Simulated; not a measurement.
# Computed energy against volume: PbI2 (space group R-3m)

PbI2 (space group R-3m)

```cif
data_I2Pb
_chemical_formula_sum 'Pb1 I2'
_space_group_name_H-M_alt 'P 1'
_space_group_IT_number 1
_cell_length_a 7.52937
_cell_length_b 7.52937
_cell_length_c 7.52937
_cell_angle_alpha 35.192
_cell_angle_beta 35.192
_cell_angle_gamma 35.192
loop_
_space_group_symop_operation_xyz
  'x, y, z'
loop_
_atom_site_label
_atom_site_type_symbol
_atom_site_fract_x
_atom_site_fract_y
_atom_site_fract_z
_atom_site_occupancy
Pb1 Pb 0.00000 0.00000 0.00000 1
I1 I 0.75613 0.75613 0.75613 1
I2 I 0.24387 0.24387 0.24387 1
```

The volume is varied about the relaxed value V₀ at fixed cell shape. The atoms relax within the cell's symmetry.

All values below come from PBE-D3(BJ) (plane waves to 420 eV, PAW, scalar-relativistic). k mesh 9×9×9 (Γ-centred), Fermi-Dirac smearing 0.05 eV. The energy includes the smearing's −TS. Stress and pressure are positive under compression. With the shape held, the modulus is that of even scaling; a crystal free to change shape is softer. PbI2 was relaxed with its symmetry unable to fall. Spin-orbit coupling is left out, though I and Pb are heavy. ΔE is measured from the relaxed starting cell.

```csv
V/V₀,ΔE (eV/atom),P (GPa)
0.900,0.0235,2.05
0.920,0.0142,1.51
0.940,0.0075,1.04
0.960,0.0032,0.61
0.980,0.0007,0.29
1.000,0.0000,0.00
1.020,0.0007,-0.25
1.040,0.0026,-0.46
1.060,0.0055,-0.64
1.080,0.0092,-0.79
1.100,0.0137,-0.89
```

Read from the data:

```yaml
pressure_at_the_smallest_volume: 2.05 GPa
energy_cost_of_the_largest_compression: 23.5 meV/atom
energy_cost_of_the_largest_expansion: 13.7 meV/atom
Bulk modulus at fixed cell shape B₀ (third-order Birch-Murnaghan fit): 13.5 GPa
Pressure derivative B₀′ (fit): 7.1
equilibrium_volume_of_the_fit: 42.21 Å³/atom
Pressure for 5 % compression (fit): 0.8 GPa
```

(A scan under strain: stresses follow from slopes of the energy per volume, elastic moduli from its curvatures.)
